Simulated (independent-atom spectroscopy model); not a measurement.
**Ion backscattering of CsCoCl₃**

Material: CsCoCl₃, density 3.656 g/cm³ (from a cell in the Crystallography Open Database). Simulated ion backscattering from a thin film (Rutherford cross sections with L'Ecuyer screening, mean atomic weights, no energy loss or resonances); ideal resolution, and atoms about as light as the ion give no peak.

Conditions: 2 MeV ⁴He ions, scattering angle 150°.

```
energy (keV)  assignment  relative intensity  kinematic factor  cross section (b/sr)
        1310          Cl                28.3            0.6549                 0.420
        1552          Co                24.1            0.7758                  1.07
        1787          Cs               100.0            0.8937                  4.45
```
